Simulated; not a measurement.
Starting cell, TlCl (CsCl type):

```xyz
4
Lattice="7.8001 0.0000 0.0000 3.9001 3.9001 0.0000 3.9001 0.0000 3.9001" Properties=species:S:1:pos:R:3 pbc="T T T"
Tl     0.0000     0.0000     0.0000
Tl     3.9001     0.0000     0.0000
Cl     9.7502     1.9500     1.9500
Cl     5.8501     1.9500     1.9500
```

A phonon eigenvector at R = (0.5, 0.5, 0.5) is frozen into this cell: atom i moves by Q times the vector below, so Q is the largest atomic displacement, in Å. The cell is held. It is one choice among 3 degenerate patterns. (q is in reciprocal vectors of the primitive cell; the cell shown is doubled to hold the pattern.)

```tsv
atom	x	y	z
Cl3	0.000	0.000	-1.000
Cl4	0.000	0.000	1.000
```

Atoms not listed stay in place.

The numbers are results of PBE (plane waves to 420 eV, PAW, scalar-relativistic), not measurements. k mesh 9×9×9 (Γ-centred), Fermi-Dirac smearing 0.05 eV. Spin-orbit coupling is left out, though Tl is heavy. TlCl was relaxed with its symmetry unable to fall.

| Q (Å) | −dE/dQ from forces (eV/Å) |
|---|---|
| -0.100 | 0.377 |
| -0.083 | 0.312 |
| -0.067 | 0.248 |
| -0.050 | 0.185 |
| -0.033 | 0.123 |
| -0.017 | 0.061 |
| 0.000 | 0.000 |
| 0.017 | -0.061 |
| 0.033 | -0.123 |
| 0.050 | -0.185 |
| 0.067 | -0.248 |
| 0.083 | -0.312 |
| 0.100 | -0.377 |

Question: What harmonic wavenumber does the curvature at Q = 0 give?

Answer: 119 cm⁻¹. E″ = 3.68 eV/Å², M = Σ mᵢ|uᵢ|² = 70.9 u, ν̃ = 521.5·√(|E″|/M).

(For displaced atoms, the force is minus the slope of the energy, and its curvature is a force constant, which sets phonon frequencies.)
